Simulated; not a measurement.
## Property card for SiO2

SiO2:
Space group P-3m1 (No. 164); a = 2.6984 Å, b = 2.6984 Å, c = 5.5443 Å, α = 90.00°, β = 90.00°, γ = 120.00°

```
atom  site  symmetry       x       y       z
----  ----  --------  ------  ------  ------
Si      1a      -3m.  0.0000  0.0000  0.0000
O       2d       3m.  0.3333  0.6667  0.1652
```

Space group P-3m1 (No. 164), CdI2 type; conventional cell a = b = 2.698 Å, c = 5.544 Å, α = β = 90.00°, γ = 120.00°.

Method: plane-wave PAW PBE. Structure relaxed to zero pressure with the same functional. Other levels are named where they apply.

### Cell and energy

```yaml
volume_per_atom: 11.65 Å³
density: 2.85 g/cm³
Formation energy from the elements (no fitted shifts): -2.45 eV/atom
```

### Electronic structure

```yaml
band_gap: 6.25 eV (indirect)
valence_band_maximum: on the K–Γ line, 61 % of the way from K
conduction_band_minimum: at Γ
smallest_direct_gap_on_the_standard_path: 6.72 eV
electron_effective_mass: 0.39, 0.39, 0.86 mₑ (principal values)
hole_effective_mass: 2.5, 3.1, 4.4 mₑ (principal values)
HSE06 gap on the PBE cell: 8.20 eV
```

The cell is a constructed one: a structure type filled with these elements; neither database checked (COD, Materials Project) lists it. It is not the phase usual at ambient conditions (space group No. 92, 152, 154). The cell was relaxed with PBE under the symmetry of its start; whether a distortion lowers the energy is not shown. A crystal of weakly bound layers computed without a dispersion correction: the cell and the soft elastic constants depend strongly on that. The references are the lowest solids computed at this level, not always the standard phases (solids in place of the gases).

Potentials: the later of the program's two PAW sets.
